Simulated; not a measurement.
BeSnN$_{2}$ (R-3m), relaxed with PBE (plane waves, PAW): a = 3.330 Å, b = 3.330 Å, c = 15.829 Å, α = 90.00°, β = 90.00°, γ = 120.00°.

gap (eV): 1.23
ΔH_f (eV/atom): -0.08
B₀ by P(V) fit (GPa): 140
electron conductivity mass (mₑ): 0.20

**Question.** The same phase is relaxed and computed with PBEsol in the same code. What are the cell and these values now?

**Answer.** a = 3.2910 Å, b = 3.2910 Å, c = 15.7642 Å, α = 90.00°, β = 90.00°, γ = 120.00°.

gap (eV): 1.32
ΔH_f (eV/atom): -0.18
B₀ by P(V) fit (GPa): 152
electron conductivity mass (mₑ): 0.20

Typed or built starts, not in the databases checked: BeSnN2, R-3m (Sn on 3b, Be on 3a, N on 6c). All cells were relaxed under the symmetry of their starts (and spin orders); stability against distortions was not tested throughout. Spin–orbit coupling is left out wherever it is not named.

Potentials: the earlier of the program's two PAW sets. The files were generated under PBE; for other functionals the program regenerates the frozen cores, and for LDA and PBEsol the local potential too.

The program is a plane-wave DFT code.

Formation energies count from the lowest solids of the elements computed at the same level, not from gases.
